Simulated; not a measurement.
AlN (rock salt, Fm-3m), PBE in a plane-wave PAW code: ε∞ = 5.19, cell volume 16.86 Å³. Infrared-active transverse modes:

```
ω_TO (cm⁻¹)  oscillator strength S_xx (e²/amu)
-----------  ---------------------------------
439.7                                   0.9711
```

Problem. Compute the static dielectric constant.

Solution. Each mode adds (4.921e7/V) S/ω²: 14.66. So ε0 = 19.8.

Problem. What LO frequency does the Lyddane–Sachs–Teller relation give?

Solution. ω_LO = ω_TO √(ε0/ε∞) = 860 cm⁻¹.

This is a known high-pressure phase of the composition, computed here at zero pressure and temperature. Symmetry was held in the PBE relaxation; phonons on a q-mesh show no instability.

Potentials: the later of the program's two PAW sets.
